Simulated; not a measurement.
Mg2ZnO3:
```
Mg2ZnO3
1.0
    2.99675     0.00000     0.00000
   -1.49838     2.59526     0.00000
    0.00000     0.00000     7.30680
Mg Zn O
2 1 3
Direct
  0.33333   0.66667   0.66632
  0.66667   0.33333   0.33368
  0.00000   0.00000   0.00000
  0.33333   0.66667   0.17118
  0.66667   0.33333   0.82882
  0.00000   0.00000   0.50000
```

Cartesian axes are those of the cell as given.

Give the high-frequency dielectric tensor and the Born effective charge tensors of the independent atoms from DFPT, DFT-PBEsol with PAW potentials.


ε∞:
```
3.82  0.00  0.00
0.00  3.82  0.00
0.00  0.00  3.74
```
Z* of atom 1 (Mg), rows: field, columns: displacement, in e:
```
2.00  0.00  0.00
0.00  2.00  0.00
0.00  0.00  2.22
```
Z* of atom 3 (Zn), rows: field, columns: displacement, in e:
```
2.36  0.00  0.00
0.00  2.36  0.00
0.00  0.00  1.83
```
Z* of atom 4 (O), rows: field, columns: displacement, in e:
```
-2.18   0.00   0.00
 0.00  -2.18   0.00
 0.00   0.00  -2.01
```
Z* of atom 6 (O), rows: field, columns: displacement, in e:
```
-2.00   0.00   0.00
 0.00  -2.00   0.00
 0.00   0.00  -2.24
```


Space group P-3m1. The workflow started from a Materials Project entry (that database holds measured and hypothetical structures alike); the Crystallography Open Database copy checked does not list it. With Mg and Zn taken as one species the cell has the higher symmetry Fm-3m, so it may be an ordered model of a mixed-site phase. Its standing as an ambient phase is unchecked. The PBEsol relaxation kept the symmetry of its start; of distortions, only those at the zone centre were tested.

Potentials: the later of the program's two PAW sets.
